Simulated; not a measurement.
TiTc (CsCl type, Pm-3m), PBE (plane waves, PAW), all energies at zero smearing, with the estimated change up to a 700 eV cutoff added, with one set of potentials and settings (totals compare only within such a set). Cell of 2 atoms (1 Tc, 1 Ti): -7898.676 eV.

```json
[
 {"element": "Tc", "reference phase": "P6_3/mmc, 2 atoms in the cell", "E (eV/atom)": "-5398.0458"},
 {"element": "Ti", "reference phase": "P6/mmm, 3 atoms in the cell", "E (eV/atom)": "-2499.6739"}
]
```

Formation energy per atom, worked out: (-7898.676 − 1×(-5398.0458) − 1×(-2499.6739))/2 = -0.478 eV/atom (-46 kJ per mol of atoms), at 0 K, without zero-point energy or fitted corrections.

The workflow started from an entry of the Crystallography Open Database (COD). Its standing as an ambient phase is unchecked. The cell was relaxed with PBE under the symmetry of its start; whether a distortion lowers the energy is not shown. No spin polarisation was allowed. The references are the lowest solids computed at this level, not always the standard phases.

Potentials: the later of the program's two PAW sets.
